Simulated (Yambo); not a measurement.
Yambo run on Se (space group R-3, No. 148). The wavefunctions are norm-conserving PBE (stringent potentials; Quantum ESPRESSO, 104 Ry, scalar-relativistic) ones on a 2×2×2 mesh (72 occupied bands); a = b = c = 6.3459 Å, α = β = γ = 114.44°.

Yambo input:

```
rim_cut
gw0
dyson
el_el_corr
HF_and_locXC
ppa
em1d
RandQpts= 1000000
RandGvec= 1 Ry
EXXRLvcs= 104 Ry
VXCRLvcs= 416 Ry
Chimod= "HARTREE"
% BndsRnXp
 55 | 301 |
%
NGsBlkXp= 12 Ry
% LongDrXp
 1.0 | 1.0 | 1.0 |
%
PPAPntXp= 27.2114 eV
% GbndRnge
 1 | 301 |
%
GTermKind= "BG"
DysSolver= "n"
ExtendOut
% QPkrange
 2 | 2 | 72 | 72 |
 3 | 3 | 72 | 73 |
%
```

k points by index: 2 = L, 3 = F.

Table of the .qp output:

```
#    K-point    Band    Eo [eV]    E [eV]    E-Eo [eV]    Vxc [eV]    Vnlxc [eV]    Sc|Eo [eV]    Sc|E [eV]    dSc/dw|Eo [eV]    Re(Z)    Im(Z)
#
    2    72    0.000000    -0.225382    -0.225382    -14.62771    -16.72509    1.804716    1.871995    -8.118985    0.770195    -0.001645
    3    72    -0.081003    -0.277171    -0.196167    -14.59226    -16.22265    1.377331    1.434224    -7.888321    0.775256    -0.001595
    3    73    1.167228    1.363003    0.195775    -14.09404    -10.57210    -3.270397    -3.326157    -7.746314    0.778406    -0.001576
```
(The two width columns are left out.) Convergence of these settings isn't established.

Spin-orbit coupling is not included.

Geometry relaxed with PBEsol.

This is not the ordinary phase of the substance.
